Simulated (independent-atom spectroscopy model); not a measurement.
Simulated ion backscattering from a thin film (Rutherford cross sections with L'Ecuyer screening, mean atomic weights, no energy loss or resonances); ideal resolution, and atoms about as light as the ion give no peak. Conditions: 2 MeV ⁴He ions, scattering angle 160°.

Question: Which composition gives this spectrum?

```
energy (keV)  relative intensity
         155                0.34
        1229                40.1
        1507                24.9
        1755               100.0
```

In this model the signal per atom, relative to the largest, is 0.00169 for the peak at 155, 0.100 for the peak at 1229, 0.249 for the peak at 1507, 1.00 for the peak at 1755.

A. Li₂Mn₂SnS₄
B. Li₂MnSnS₄
C. Li₂Mn₃Sn₂S₅
D. Li₂MnSn₂S₂

Answer: B. Assignments: 155 Li, 1229 S, 1507 Mn, 1755 Sn. Intensity over signal per atom gives Li 0.34/0.00169 ≈ 200, S 40.1/0.100 ≈ 400, Mn 24.9/0.249 ≈ 100, Sn 100.0/1.00 ≈ 100, in the ratio 2 : 4 : 1 : 1.
